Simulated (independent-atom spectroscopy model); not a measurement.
Calculated for a thin film: kinematic factor at the mean atomic weight, Rutherford cross section in the laboratory frame with L'Ecuyer screening, area = atoms × cross section. Energy loss, isotope splitting and nuclear resonances are left out, resolution is ideal, and atoms about as light as the ion give no peak. Conditions: 1.5 MeV ⁴He ions, scattering angle 120°.

**Question.** Every element of the compound shows at least one peak. Which elements are present, and in what ratio?

| energy (keV) | relative intensity |
| --- | --- |
| 1223 | 100.0 |
| 1271 | 70.3 |

In this model the signal per atom, relative to the largest, is 0.712 for the peak at 1223, 1.00 for the peak at 1271.

**Answer.** Co₂Ge. Assignments: 1223 Co, 1271 Ge. Intensity over signal per atom gives Co 100.0/0.712 ≈ 140, Ge 70.3/1.00 ≈ 70, in the ratio 2 : 1.
